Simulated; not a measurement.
Ga₂O₃:
```cif
data_Ga12O18
_chemical_formula_sum 'Ga12 O18'
_space_group_name_H-M_alt 'R-3c :H'
_space_group_IT_number 167
_space_group_name_Hall '-R 3 2"c'
_cell_length_a 5.00100
_cell_length_b 5.00100
_cell_length_c 13.44888
_cell_angle_alpha 90.000
_cell_angle_beta 90.000
_cell_angle_gamma 120.000
loop_
_atom_site_label
_atom_site_type_symbol
_atom_site_symmetry_multiplicity
_atom_site_Wyckoff_symbol
_atom_site_fract_x
_atom_site_fract_y
_atom_site_fract_z
_atom_site_occupancy
Ga1 Ga 12 c 0.00000 0.00000 0.14428 1
O1 O 18 e 0.30278 0.30278 0.75000 1
```
(The calculation used a cell of 10 atoms; values per cell refer to that cell.)

Relaxed at zero pressure with PBEsol (plane waves, PAW).

Question: The volume is lowered by 3 % and shape and atoms relax at that volume. What pressure results, and how do the axes share the change?

Answer: 7.1 GPa; a -0.9 %, b -0.9 %, c -1.2 %; the energy rises by 6 meV/atom.

Question: The gap sampled on the k-mesh is 2.70 eV before. And after?

Answer: 3.03 eV.

Question: Give the new structure.

Answer: 
Space group R-3c, hexagonal axes (No. 167); a = b = 4.956 Å, c = 13.282 Å, α = β = 90.00°, γ = 120.00°

```
atom  site  symmetry       x       y       z
----  ----  --------  ------  ------  ------
Ga     12c        3.  0.0000  0.0000  0.1441
O      18e        .2  0.3028  0.3028  0.7500
```

The phase is kept; no other phase was compared at this pressure.

The PBEsol relaxation kept the symmetry of its start. Spin–orbit coupling is left out wherever it is not named.

Potentials: the earlier of the program's two PAW sets. The files were generated under PBE; for other functionals the program regenerates the frozen cores, and for LDA and PBEsol the local potential too.
